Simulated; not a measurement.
CsICl2 (space group R-3m)

```yaml
crystal:
  lattice:
    - [3.00590, 1.73546, 4.00600]
    - [-3.00590, 1.73546, 4.00600]
    - [0.00000, -3.47092, 4.00600]
  atoms:
    - { symbol: Cs, position: [0.00000, 0.00000, 0.00000] }
    - { symbol: I, position: [0.50000, 0.50000, 0.50000] }
    - { symbol: Cl, position: [0.71013, 0.71013, 0.71013] }
    - { symbol: Cl, position: [0.28987, 0.28987, 0.28987] }
```

The slice is a (-1 0 1 2) plane (indices of the conventional cell) through the point (0.000, 0.000, 0.000) (fractional), spanned by u = [100] and v = [0 1 -1] in vectors of this cell: u (5.30 Å) and v (6.01 Å, at 90° to u). It covers one period; positions are fractions (u, v).

Method: LDA (plane waves to 420 eV, PAW, scalar-relativistic). k mesh 7×7×7. Near the nuclei the fields are pseudised (PAW); where an atom keeps semicore shells as valence, they peak there. CsICl2 was relaxed with its symmetry unable to fall. Spin-orbit coupling is left out, though I is heavy.

Sketch the electrostatic potential energy of an electron, from the cell's mean on this plane as a map.


```
|xxxxx0046789999876400xxxx|
|xxxxx0146889999886410xxxx|
|xxxx002578899998875200xxx|
|xxx00146788999988764100xx|
|0000146788899998887641000|
|0013467788888888887764310|
|4455677777776677777776554|
|6677777765432234567777776|
|8888887642000000246788888|
|99888764100xxxx0014678889|
|999987520xxxxxxxx02578999|
|999987400xxxxxxxx00478999|
|99998630xxxxxxxxxx0368999|
|99998630xxxxxxxxxx0368999|
|99998630xxxxxxxxxx0368999|
|999987400xxxxxxxx00478999|
|999987520xxxxxxxx02578999|
|99888764100xxxx0014678889|
|8888887642000000246788888|
|6677777765432234567777776|
|4455677777776677777776554|
|0013467788888888887764310|
|0000146788899998887641000|
|xxx00146788999988764100xx|
|xxxx002578899998875200xxx|
|xxxxx0146889999886410xxxx|
|xxxxx0046789999876400xxxx|
|xxxxx0036789999876300xxxx|
```
Scale: ten equal steps from -2.00 (start of '0') to 6.08 (end of '9'), in the order '0123456789'. Values: electrostatic potential energy of an electron, from the cell's mean, in eV. The map has 25 points along u (one character each, u = 0 at the left) and 28 along v (v = 0 in the bottom row). Points within 1 Å of a nucleus are blanked (x), as the pseudised field means little there. Values under -2 eV are set to -2. The zero, the cell's mean, hangs on the PAW cores.
